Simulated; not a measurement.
CsCl:
```xyz
2
Lattice="4.0686 0.0000 0.0000 0.0000 4.0686 0.0000 0.0000 0.0000 4.0686" Properties=species:S:1:pos:R:3 pbc="T T T"
Cs     0.0000     0.0000     0.0000
Cl     2.0343     2.0343     2.0343
```

PBEsol (plane waves, PAW) gives a gap of 5.23 eV without spin–orbit coupling, maximum at Γ, minimum at Γ.

Task: What happens when spin–orbit coupling is switched on?

Result: The gap drops by 0.08 eV, to 5.15 eV; maximum at Γ, minimum at Γ.

Task: How large is the spin–orbit splitting of the valence top at Γ?

Result: The fourfold level lies 0.22 eV above the split-off pair.

Task: Give the electron effective mass with spin–orbit coupling, band 1 of 2 at the edge.

Result: 1.3 along [100], 0.77 along [110], 0.56 along [111] (mₑ).

Task: Give the electron effective mass with spin–orbit coupling, band 2 of 2 at the edge.

Result: 0.35 along [100], 0.43 along [110], 0.54 along [111] (mₑ).

Task: Give the hole effective mass with spin–orbit coupling, band 1 of 2 at the edge.

Result: 3.1 along [100], 3.0 along [110], 3.0 along [111] (mₑ).

Task: Give the hole effective mass with spin–orbit coupling, band 2 of 2 at the edge.

Result: 0.72 along [100], 0.72 along [110], 0.73 along [111] (mₑ).

Space group Pm-3m (CsCl type). Symmetry was held in the PBEsol relaxation.

Potentials: the earlier of the program's two PAW sets. The files were generated under PBE; for other functionals the program regenerates the frozen cores, and for LDA and PBEsol the local potential too.
